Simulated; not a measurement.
One crystal and one scan (energy against volume) at two levels, r2SCAN (plane waves to 500 eV, PAW, scalar-relativistic) and PBE (plane waves to 420 eV, PAW, scalar-relativistic), each from its own relaxed cell and on its own mesh. The cell shown is that of r2SCAN.

NbAs (NbAs type, space group I4_1md)

```xyz
4
Lattice="-1.7290 1.7290 5.8822 1.7290 -1.7290 5.8822 1.7290 1.7290 -5.8822" Properties=species:S:1:pos:R:3 pbc="T T T"
Nb     0.0000     0.0000    11.7539
Nb     0.0000     1.7290     2.9306
As     0.0000     0.0000     4.9044
As     1.7290     0.0000     1.9633
```

The volume is varied about the relaxed value V₀ at fixed cell shape. The atoms relax within the cell's symmetry.

The energy includes the smearing's −TS. NbAs is run without spin polarisation. NbAs was relaxed with its symmetry unable to fall. Relaxed NbAs has the space group of a phase filed in the COD or a table of measured cells, and wasn't matched to it further. With the shape held, the modulus is that of even scaling; a crystal free to change shape is softer. Percentages come from the unrounded values.

Results of r2SCAN:

- Lattice constant a (Å) = 3.458
- Relaxed volume (Å³/atom) = 17.59
- Bulk modulus at fixed cell shape B₀ (third-order Birch-Murnaghan fit) (GPa) = 172.3

Question: What does PBE give for the same quantities?

Answer: 
```csv
quantity,PBE,r2SCAN − PBE
Lattice constant a (Å),3.474,-0.016 (-0.4 %)
Relaxed volume (Å³/atom),17.72,-0.13 (-0.8 %)
Bulk modulus at fixed cell shape B₀ (third-order Birch-Murnaghan fit) (GPa),162.9,+9.4 (+5.8 %)
```

r2SCAN gives the higher value for: bulk modulus at fixed cell shape B₀. r2SCAN gives the lower value for: lattice constant a; relaxed volume. (r2SCAN) At this level the bands of NbAs touch or barely overlap. (PBE) At this level the bands of NbAs touch or barely overlap. Neither level is exact: the differences show how much the result hangs on the functional.

(Under strain, the slope of the energy per volume gives the stress and its curvature an elastic modulus.)
